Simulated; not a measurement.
Problem. Monolayer TiW2C2O2 (ordered double-metal MXene-type, layers O–W–C–Ti–C–W–O with each O in line with the nearer C along the normal, P-3m1 in the vacuum cell, 7 atoms) is relaxed with plane-wave PAW r²SCAN+D4. What in-plane lattice and thickness result?

Solution. a = 2.926 Å; 7.58 Å between the outermost nuclei.

Electronic character: no gap, with almost no states at the Fermi level. Work function: 6.85 eV. Gap with spin–orbit coupling: about 0.15 eV on the mesh and path. Bader charges: O -1.08, W +1.88, C -1.71, Ti +1.82 e.

The layer was typed in or built on a layer type; whether it exists free-standing was not checked, and other oxygen sites are not compared here. Symmetry was held in the r²SCAN+D4 relaxation; its stability against distortions is not shown here. No spin polarisation was allowed. No Hubbard U is applied. Without spin polarisation and U, an open-shell compound can come out a false metal. Spin–orbit coupling is left out wherever it is not named.

Potentials: the later of the program's two PAW sets.
